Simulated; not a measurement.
ZrGe2:
```
ZrGe2
1.0
    1.92340    -7.56641     0.00000
    1.92340     7.56641     0.00000
    0.00000     0.00000     3.80956
Zr Ge
2 4
Direct
  0.10469   0.89531   0.75000
  0.89531   0.10469   0.25000
  0.44044   0.55956   0.75000
  0.55956   0.44044   0.25000
  0.25026   0.74974   0.25000
  0.74974   0.25026   0.75000
```

This is the PBE-relaxed structure.

Problem. All from plane-wave PAW PBE, unless another level is named. Estimate the electronic character.

Solution. metallic (no gap).

Problem. What about the formation energy from the elements (no fitted shifts)?

Solution. -0.61 eV/atom.

Problem. Give the density of states at the Fermi level.

Solution. 0.20 states/eV per atom (mean over ±0.08 eV).

Space group Cmcm. The workflow started from a Materials Project entry (that database holds measured and hypothetical structures alike); the Crystallography Open Database files this formula in space group No. 63, but the cells were not matched. Its standing as an ambient phase is unchecked. Symmetry was held in the PBE relaxation; its stability against distortions is not shown here. No spin polarisation was allowed. The references are the lowest solids computed at this level, not always the standard phases. Spin–orbit coupling is left out wherever it is not named.

Potentials: the earlier of the program's two PAW sets.
